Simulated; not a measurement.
TePt (NiAs type, space group No. 194), DFT-PBE with PAW potentials, all energies at zero smearing, with the estimated change up to a 700 eV cutoff added, with one set of potentials and settings (totals compare only within such a set). Cell of 4 atoms (2 Pt, 2 Te): -39006.724 eV.

```csv
element,reference phase,E (eV/atom)
Pt,"Fm-3m, 1 atoms in the cell",-12523.0127
Te,"P3_221, 3 atoms in the cell",-6979.9590
```

Formation energy per atom, worked out: (-39006.724 − 2×(-12523.0127) − 2×(-6979.9590))/4 = -0.195 eV/atom (-19 kJ per mol of atoms), at 0 K, without zero-point energy or fitted corrections.

Space group P6_3/mmc (NiAs type). The workflow started from an entry of the Crystallography Open Database (COD), which files this formula under 2 space groups. Its standing as an ambient phase is unchecked. The PBE relaxation kept the symmetry of its start; whether a distortion lowers the energy is not shown. The run is not spin-polarised. The references are the lowest solids computed at this level, not always the standard phases. Spin–orbit coupling is left out wherever it is not named.

Potentials: the later of the program's two PAW sets.
